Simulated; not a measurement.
Cs2SnI6 (K2PtCl6 type, space group Fm-3m)

```xyz
9
Lattice="0.0000 5.9191 5.9191 5.9191 0.0000 5.9191 5.9191 5.9191 0.0000" Properties=species:S:1:pos:R:3 pbc="T T T"
Cs     2.9596     2.9596     2.9596
Cs     8.8787     8.8787     8.8787
Sn     0.0000     0.0000     0.0000
I      2.8849     5.9191     5.9191
I      8.9533     5.9191     5.9191
I      5.9191     2.8849     5.9191
I      5.9191     8.9533     5.9191
I      5.9191     5.9191     2.8849
I      5.9191     5.9191     8.9533
```

The slice is a {110} plane (indices of the conventional cell) through the point (0.756, 0.244, 0.244) (fractional), spanned by u = [100] and v = [1 -1 -1] in vectors of this cell: u (8.37 Å) and v (11.84 Å, at 90° to u). It covers one period; positions are fractions (u, v).

Method: r2SCAN (plane waves to 500 eV, PAW, scalar-relativistic). k mesh 5×5×5. These are valence fields of a PAW run, semicore shells included where kept as valence: close to a nucleus they are smooth pseudo fields. Cs2SnI6 was relaxed with its symmetry unable to fall. Spin-orbit coupling is left out, though I is heavy.

Problem. Around which element is the density of the highest valence band (whole band, smooth part) largest on this plane?

Solution. I. Mean over a disc round each atom, of radius 0.45 times the shortest bond: I 0.015, Cs 0.000, Sn 0.000 e/Å³.

Problem. Around which element is the density of the lowest conduction band (whole band as if filled, smooth part) largest on this plane?

Solution. Sn. Mean over a disc round each atom, of radius 0.45 times the shortest bond: Sn 0.067, I 0.018, Cs 0.000 e/Å³.

Problem. Predict the map of the electron localisation function (ELF) on the slice.

Solution. 
| v \ u | 0.00 | 0.10 | 0.20 | 0.30 | 0.40 | 0.50 | 0.60 | 0.70 | 0.80 | 0.90 |
|---|---|---|---|---|---|---|---|---|---|---|
| 0.96 | x | 0.68 | 0.64 | 0.12 | 0.89 | x | 0.89 | 0.12 | 0.64 | 0.68 |
| 0.86 | 0.46 | 0.19 | 0.01 | 0.01 | 0.06 | 0.43 | 0.06 | 0.01 | 0.01 | 0.19 |
| 0.75 | 0.00 | 0.01 | 0.02 | 0.03 | 0.02 | 0.00 | 0.02 | 0.03 | 0.02 | 0.01 |
| 0.64 | 0.29 | 0.07 | 0.01 | 0.01 | 0.02 | 0.17 | 0.02 | 0.01 | 0.01 | 0.07 |
| 0.54 | 0.43 | 0.70 | 0.58 | 0.09 | 0.90 | x | 0.90 | 0.09 | 0.58 | 0.70 |
| 0.43 | 0.49 | 0.66 | 0.40 | 0.04 | 0.87 | 0.86 | 0.87 | 0.04 | 0.40 | 0.66 |
| 0.32 | 0.26 | 0.22 | 0.05 | 0.02 | 0.01 | 0.02 | 0.01 | 0.02 | 0.05 | 0.22 |
| 0.21 | x | 0.27 | 0.11 | 0.04 | 0.02 | 0.00 | 0.02 | 0.04 | 0.11 | 0.27 |
| 0.11 | 0.72 | 0.55 | 0.05 | 0.01 | 0.40 | 0.78 | 0.40 | 0.01 | 0.05 | 0.55 |
| 0.00 | x | 0.64 | 0.68 | 0.14 | 0.88 | x | 0.88 | 0.14 | 0.68 | 0.64 |

Values: electron localisation function (ELF). Points within 0.5 Å of a nucleus are blanked (x), as the pseudised field means little there.
